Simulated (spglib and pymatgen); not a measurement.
TbN in Fm-3m

Space group Fm-3m (No. 225); a = 4.9253 Å, b = 4.9253 Å, c = 4.9253 Å, α = 90.00°, β = 90.00°, γ = 90.00°

```
atom  site  symmetry       x       y       z
----  ----  --------  ------  ------  ------
Tb      4b      m-3m  0.5000  0.5000  0.5000
N       4a      m-3m  0.0000  0.0000  0.0000
```

### Question
How many optical modes are there at Γ, of which symmetry, and which show in IR and Raman spectra?

### Answer
Point group m-3m, 2 atoms in the primitive cell, 6 modes. Γ = 2T1u. Acoustic: T1u. IR active: T1u. Raman active: none. Silent: none. (Labels as in phonopy's character tables, standard setting.)

### Question
Which tensor components does the point group allow?

### Answer
| Quantity | Value |
|---|---|
| Point group | m-3m |
| Centre of inversion | yes |
| Chiral (Sohncke) group | no |
| Spontaneous polarisation | forbidden |
| Dielectric tensor | 1 independent; non-zero ε11, ε22, ε33 |
| Piezoelectric tensor | all zero |
| Elastic tensor | 3 independent; non-zero C11, C12, C13, C22, C23, C33, C44, C55, C66 |

(Cartesian frame: a along x, b in the xy plane; Voigt indices.)

The structure is the DFT-relaxed one (GGA, GGA+U or r2SCAN) of Materials Project entry mp-2117. Analysis: spglib and pymatgen, 0.01 Å.
